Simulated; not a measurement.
Simulated powder pattern, Cu Kα, λ = 1.54184 Å (kinematic, ideal powder, no thermal factors, no anomalous dispersion; the 30 strongest lines at most, above 1 %, up to 2θ = 90°):

| 2θ (°) | I/Imax (%) |
|---|---|
| 25.69 | 100 |
| 29.75 | 39 |
| 42.57 | 48 |
| 50.39 | 46 |
| 52.80 | 10 |
| 61.78 | 7.9 |
| 68.04 | 18 |
| 70.06 | 13 |
| 77.92 | 16 |
| 83.66 | 14 |

The pattern belongs to a structure relaxed with plane-wave PAW PBE.

The compound is Li2Se.

**Question.** Give the crystal system and the lattice parameters.

**Answer.** cubic, Fm-3m; a = 6.006 Å.

The cell was relaxed with PBE under the symmetry of its start.

Potentials: the later of the program's two PAW sets.
